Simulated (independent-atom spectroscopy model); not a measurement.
Simulated survey. Each area is atoms × Dirac-Hartree-Slater cross section × dipole angular factor (unpolarised light) × TPP-2M mean free path, with flat transmission and tabulated elemental binding energies, so there are no chemical shifts. The TPP-2M gap parameter is set to 0, which shortens the paths if the solid is an insulator. Listed are full shells bound by more than 14 eV, with kinetic energy above 150 eV and area above 1 % of the strongest (a doublet is listed only if both partners pass the cuts on binding and kinetic energy, and then whole if its stronger partner passes 1 %); Auger lines and the 2s levels of N, O and F are left out, and shallow levels are bands in real solids. Conditions: photon energy 1486.7 eV, 54.7° between source and analyser; density 6.907 g/cm³.

Problem. Every element of the compound shows at least one peak. Which elements are present, and in what ratio?

```tsv
binding energy (eV)	relative intensity
16.8	3.1
19.3	1.5
34.3	1.5
58.9	16.5
59.9	8.5
101.0	10.4
102.5	24.4
105.3	16.9
188.0	5.9
196.0	17.5
205.8	8.4
274.7	6.8
778.1	94.8
793.2	48.3
836.0	100.0
853.0	67.9
925.1	32.3
1128.0	30.1
1209.0	11.7
```

In this model the signal per atom, relative to the largest, is 1.00 for the peak at 836.0, 0.474 for the peak at 778.1, 0.0293 for the peak at 188.0.

Solution. LaCo₂B₂. Assignments: 16.8 La 5p3/2, 19.3 La 5p1/2, 34.3 La 5s, 58.9 Co 3p3/2, 59.9 Co 3p1/2, 101.0 Co 3s, 102.5 La 4d5/2, 105.3 La 4d3/2, 188.0 B 1s, 196.0 La 4p3/2, 205.8 La 4p1/2, 274.7 La 4s, 778.1 Co 2p3/2, 793.2 Co 2p1/2, 836.0 La 3d5/2, 853.0 La 3d3/2, 925.1 Co 2s, 1128.0 La 3p3/2, 1209.0 La 3p1/2. Intensity over signal per atom gives La 100.0/1.00 ≈ 100, Co 94.8/0.474 ≈ 200, B 5.9/0.0293 ≈ 200, in the ratio 1 : 2 : 2.
